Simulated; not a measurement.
# Th3Cd

The computed numbers are results of PBEsol, scalar-relativistic (no spin polarisation) in a plane-wave PAW code at 420 eV, 10×10×10 k-mesh, Gaussian smearing of 0.05 eV; PAW files: the program's generated set soft_2.

```xyz
4
Lattice="-2.4076 2.4076 4.9439 2.4076 -2.4076 4.9439 2.4076 2.4076 -4.9439" Properties=species:S:1:pos:R:3 pbc="T T T"
Cd    0.0000    0.0000    0.0000
Th    0.0000    2.4076    2.4719
Th    2.4076    0.0000    2.4719
Th    0.0000    0.0000    4.9439
```

The chain of runs began from a structure of the Materials Project database, expanded in volume; all values here are this work's own. Such entries can be computed or ordered models and not known phases.

The cell has space group I4/mmm (read at 0.01 Å). In it the stress is 0.04, 0.04, -0.09, 0.00, 0.00, 0.00 GPa, so the shape isn't fully relaxed, and the largest force component 0.000 eV/Å. Each change below starts from this cell, without further relaxation. Stress is in GPa, positive in compression, in the order xx, yy, zz, yz, xz, xy; energies are counted from the cell above and are free energies with the smearing's entropy, which match forces and stress in a metal.

Problem. One atom was moved along a Cartesian axis, and these forces appeared. Which atom, and about how far?
```tsv
atom	Fx (eV/Å)	Fy	Fz
Cd1	0.067	0.000	0.012
Th2	-0.419	0.000	0.000
Th3	0.216	0.000	-0.003
Th4	0.136	0.000	-0.009
```

Solution. Atom 2 (Th) is moved by 0.08 Å along x; the energy changes by 16.8 meV per cell.

Problem. A single strain component, atoms carried along, gave the stress -0.68, -0.87, -0.50, 0.00, 0.00, 0.00. Which component, and about how large?

Solution. An engineering strain of 1 % in yy; the energy changes by 3.0 meV per cell.

No spin–orbit coupling, a notable omission for heavy elements.

Time and hardware: 3 timed runs behind this (PBEsol single point; inputs of 4 atoms) took 17 to 52 s of wall time each, on 4 threads (processor not recorded). The program was a development build.
